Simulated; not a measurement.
# CuF2: single run

The command:

```bash
dft run input.yaml --threads 1 --pin off --max-ram 2560MiB --backend cpu --events-out ev --progress --plain --runs-dir out
```

The input file (plane waves):

```yaml
crystal:
  lattice:
    - [4.69134724, 0.0, 0.0]
    - [0.0, 4.69134724, 0.0]
    - [0.0, 0.0, 3.08386497]
  atoms:
    - { symbol: Cu, position: [0.0, 0.0, 0.0], spin: 0.9 }
    - { symbol: Cu, position: [0.5, 0.5, 0.5], spin: -0.9 }
    - { symbol: F, position: [0.304, 0.304, 0.0] }
    - { symbol: F, position: [0.696, 0.696, 0.0] }
    - { symbol: F, position: [0.804, 0.196, 0.5] }
    - { symbol: F, position: [0.196, 0.804, 0.5] }
kpoints:
  mp_grid: { grid: [4, 4, 6], shift: [0, 0, 0] }
magnetization:
  spin_polarized: true
scf:
  occupations: { method: fixed }
  max_iter: 75
hamiltonian:
  pseudopotentials: { kind: paw }
  xc: r2scan
  hubbard:
    sites: [{ species: Cu, l: d, u_eff: 6.54 }]
    projectors: all-electron-ortho-atomic
basis:
  ecutwfc: 500
output:
  forces: true
  stress: true
  eigenvalues: true
```

Origin of the cell: a known structure type with other elements, at an estimated volume, so it need not be a known compound.

Output (shortened):

```
Cu: projections on atomic orbitals take those of the free atom [Ne] 3s2 3p6 3d10 4s1, of charge +0.00 (hamiltonian.pseudopotentials.projection_atoms); the dataset's partial waves leave at mos […]
F: projections on atomic orbitals take those of the free atom [He] 2s2 2p5, of charge +0.00 (hamiltonian.pseudopotentials.projection_atoms); the dataset's partial waves leave at most 1.6e-8 o […]
Pseudopotentials: kind: paw
Pseudopotential: Cu, paw, valence charge 19, recommended cutoff 500 eV (meta_gga), Cu.paw
Pseudopotential: F, paw, valence charge 7, recommended cutoff 500 eV (meta_gga), F.paw
Functional definition: r2SCAN
  exchange = r2scan_x(k0 = k0, k1 = k1, a1 = a1)
  correlation = r2scan_c
Crystal: 6 atoms, lattice volume = 67.872 Å³
Basis set: ecut = 500 eV, 1715 PW (Γ), exchange–correlation on 144×144×96 points (64 copies of the dense FFT grid, shifted against one another)
Bands: 41, of which v1, the nominal top of the filled ones, is band 33 counted from 1 (32 counted from 0)
[… 12 lines left out …]
Starting moments: Σ|m| = 1.8 μB on 2 of 6 sites
Starting magnetic order: altermagnet, d-wave, planar spin-momentum locking; spin-degenerate planes through Γ normal to [0 1 0], [1 0 0] of the run's lattice
Functional: x = r2scan, c = r2scan; τ floored in thin density (d = 2e-4 eV/Å³)
SCF iter   1: F=—  HF=-16505.415682 eV  Δρ=1.59e-1  dr2=4.04e1  dr2_τ=7.34e-2  dr2_m=3.26e0  M=0.000 μB ∫|m|=0.484 μB  defer=304
SCF iter   2: F=—  HF=-16495.802084 eV  Δρ=4.36e-2  dr2=2.14e0  dr2_τ=8.06e-2  dr2_m=5.48e-1  M=0.000 μB ∫|m|=0.915 μB  defer=308  κ⁻¹=1.0e0(r=1)
SCF iter   3: F=—  HF=-16495.640099 eV  Δρ=2.07e-2  dr2=3.15e-1  dr2_τ=1.05e-2  dr2_m=8.13e-2  M=0.000 μB ∫|m|=1.126 μB  defer=304  κ⁻¹=3.5e-3(r=2)
SCF iter   4: F=—  HF=-16496.168469 eV  Δρ=1.42e-2  dr2=7.80e-2  dr2_τ=1.26e-3  dr2_m=6.95e-2  M=0.000 μB ∫|m|=1.345 μB  defer=304  κ⁻¹=1.1e-3(r=3)
[… 15 lines left out …]
SCF iter  20: F=—  HF=-16499.108508 eV  Δρ=2.35e-5  dr2=8.55e-7  dr2_τ=5.19e-9  dr2_m=9.30e-9  M=0.000 μB ∫|m|=1.959 μB  defer=138  κ⁻¹=1.5e-6(r=8)
SCF iter  21: F=—  HF=-16499.108507 eV  Δρ=9.55e-6  dr2=1.04e-7  dr2_τ=7.82e-10  dr2_m=3.50e-9  M=0.000 μB ∫|m|=1.959 μB  defer=138  κ⁻¹=4.7e-7(r=8)
SCF iter  22: F=—  HF=-16499.108507 eV  Δρ=6.08e-6  dr2=4.19e-8  dr2_τ=3.01e-10  dr2_m=1.32e-9  M=0.000 μB ∫|m|=1.959 μB  κ⁻¹=6.2e-6(r=8)
SCF iter  23: F=-16499.108507 eV  HF=-16499.108507 eV  Δρ=9.84e-7  dr2=1.29e-9  dr2_τ=1.01e-11  dr2_m=3.55e-11  M=0.000 μB ∫|m|=1.959 μB
SCF 1 converged in 23 iterations: F = -16499.108507 eV  dr2 = 1.29e-9
this state was not tested for a lower state beside it, because the mixer in use, unlike msr1, does not test its closes by its own steps (another_mixer; see scf.mixing.algorithm and scf.lower_state_search)
SCF converged after 23 iterations
Magnetization: 0.0000 μB (33.0000 up, 33.0000 down)
Absolute magnetization: 1.9466 μB (∫|ρ↑−ρ↓|, with the PAW one-centre terms)
Spin contamination: 0.9960 ħ² per cell (⟨S²⟩ above its minimum at these occupations)
Per-site moments (μB) at R_I (Å): [(0.877742, 0.831975), (-0.877742, 0.831975), (0.018383, 0.831975), (0.018383, 0.831975), (-0.018383, 0.831975), (-0.018383, 0.831975)]
[… 27 lines left out …]
  atom   3  F     -0.761956    -0.761956    -0.000000
  atom   4  F      0.761956     0.761956     0.000000
  atom   5  F     -0.761956     0.761956     0.000000
  atom   6  F      0.761956    -0.761956    -0.000000
  max |Σ_I F_I| component: 1.11e-16 eV/Å
--- Stress (GPa, compression-positive) ---
       -4.056285      -0.000001       0.000000
       -0.000001      -4.056285       0.000000
        0.000000       0.000000       9.277116
  P = ⅓ Tr σ = 0.3882 GPa (3.882 kbar)
Occupation matrices written to <dir>
```

Task: Why shouldn't this run be trusted?

Result: It holds fixed occupations whatever the gap: `scf.occupations` typed as { method: fixed }. Self-consistency was reached. It reached the result of a sound input all the same, in 23 SCF iterations against 32.

Time: 28 s of wall time on 1 CPU thread(s) of a shared host, from the program's own first density.
